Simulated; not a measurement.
A starting guess for C:

```yaml
crystal:
  lattice:
    - [-2.16000, 2.16000, 1.24000]
    - [2.16000, -2.16000, 1.24000]
    - [2.16000, 2.16000, -1.24000]
  atoms:
    - { symbol: C, position: [0.18000, 0.18000, 0.36000] }
    - { symbol: C, position: [0.18000, 0.82000, 0.00000] }
    - { symbol: C, position: [0.82000, 0.18000, 0.00000] }
    - { symbol: C, position: [0.82000, 0.82000, 0.64000] }
```

Problem. What pressure and largest force component does the unnamed program at the PBEsol level (PAW) find here?

Solution. 10.6 GPa and 0.14 eV/Å.

Problem. Cell and atoms are relaxed under the start's symmetry. What changes?

Solution. The volume grows by 2.5 % and the energy changes by -5 meV/atom; space group I4/mmm. Structure at the end of this first relaxation, on an 11×11×11 k-mesh:
```yaml
crystal:
  lattice:
    - [-2.17811, 2.17811, 1.24939]
    - [2.17811, -2.17811, 1.24939]
    - [2.17811, 2.17811, -1.24939]
  atoms:
    - { symbol: C, position: [0.18031, 0.18031, 0.36063] }
    - { symbol: C, position: [0.18031, 0.81969, 0.00000] }
    - { symbol: C, position: [0.81969, 0.18031, 0.00000] }
    - { symbol: C, position: [0.81969, 0.81969, 0.63937] }
```

The start of the workflow was typed in or built on a structure type; the Crystallography Open Database copy checked does not list it. It is not the phase usual at ambient conditions (space group No. 194, 227). The cell was relaxed with PBEsol under the symmetry of its start; its stability against distortions is not shown here.

Potentials: the earlier of the program's two PAW sets. The files were generated under PBE; for other functionals the program regenerates the frozen cores, and for LDA and PBEsol the local potential too.
